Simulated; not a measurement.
BAs in space group P6_422 (No. 181; B on 3c, As on 3d) at seven volumes, the unnamed program at the PBEsol level (PAW), shape and atoms relaxed at each. One row is withheld.

```csv
V (Å³/atom),P (GPa)
11.432,16.93
11.809,10.38
12.186,4.78
12.563,0.00
12.940,-4.08
13.317,?
13.694,-10.55
```

### Question
Fit the shown pressures and predict the withheld one.

### Answer
P = (3/2)B₀(x^(7/2) − x^(5/2))[1 + (3/4)(B′ − 4)(x − 1)] with x = (V₀/V)^(2/3). Least squares on the six rows gives V₀ = 12.563 Å³/atom, B₀ = 147 GPa, B′ = 4.23. At V = 13.317, x = 0.9619 and P = -7.58 GPa. The run itself gave -7.57 GPa.

The start of the workflow was typed in or built on a structure type; neither database checked (COD, Materials Project) lists it. It is not the phase usual at ambient conditions (space group No. 216). The cell was relaxed with PBEsol under the symmetry of its start; of distortions, only those at the zone centre were tested. Its formation energy is positive at this level, so the cell may be metastable or incomplete.

Potentials: the earlier of the program's two PAW sets. The files were generated under PBE; for other functionals the program regenerates the frozen cores, and for LDA and PBEsol the local potential too.
